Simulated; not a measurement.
A starting guess for CaB6:

```
CELL_PARAMETERS angstrom
      4.14500     0.00000     0.00000
      0.00000     4.14500     0.00000
      0.00000     0.00000     4.14500
ATOMIC_POSITIONS crystal
  Ca 0.00000 0.00000 0.00000
  B  0.21170 0.50000 0.50000
  B  0.78830 0.50000 0.50000
  B  0.50000 0.50000 0.21170
  B  0.50000 0.50000 0.78830
  B  0.50000 0.21170 0.50000
  B  0.50000 0.78830 0.50000
```

Q: What pressure and largest force component does PBE in a plane-wave PAW code find here?

A: 4.6 GPa and 2.63 eV/Å.

Q: Cell and atoms are relaxed under the start's symmetry. What changes?

A: The volume grows by 0.2 % and the energy changes by -46 meV/atom; space group Pm-3m. Structure at the end of this first relaxation, on a coarse k-mesh:
```
CELL_PARAMETERS angstrom
      4.14721     0.00000     0.00000
      0.00000     4.14721     0.00000
      0.00000     0.00000     4.14721
ATOMIC_POSITIONS crystal
  Ca 0.00000 0.00000 0.00000
  B  0.20166 0.50000 0.50000
  B  0.79834 0.50000 0.50000
  B  0.50000 0.50000 0.20166
  B  0.50000 0.50000 0.79834
  B  0.50000 0.20166 0.50000
  B  0.50000 0.79834 0.50000
```

Symmetry was held in the PBE relaxation.

Potentials: the later of the program's two PAW sets.
